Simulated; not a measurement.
Each is relaxed and computed with plane-wave PAW r²SCAN. Which is the only one with a gap?
A) BN, P6_222 (B on 3d, N on 3c)
B) ZrB2, P6/mmm (Zr on 1a, B on 2d)
C) BiB, P-6m2 (B on 1a, Bi on 1f)
D) InSb, P6_222 (In on 3d, Sb on 3c)

A, BN, P6_222 (B on 3d, N on 3c). BN: gap 4.24 eV (indirect); ZrB2: metal; InSb: metal; BiB: metal. Constructed cells (a structure type filled with these elements, in neither database checked): BN, P6_222 (B on 3d, N on 3c); BiB, P-6m2 (B on 1a, Bi on 1f). Typed or built starts, not in the databases checked: InSb, P6_222 (In on 3d, Sb on 3c). Not the usual ambient phase: BN, P6_222 (B on 3d, N on 3c); InSb, P6_222 (In on 3d, Sb on 3c). Unstable at this level: BiB, P-6m2 (B on 1a, Bi on 1f). All cells were relaxed under the symmetry of their starts (and spin orders); stability against distortions was not tested throughout. Rows with no word on spin ran without spin polarisation. Spin–orbit coupling is left out wherever it is not named.

Potentials: the later of the program's two PAW sets.
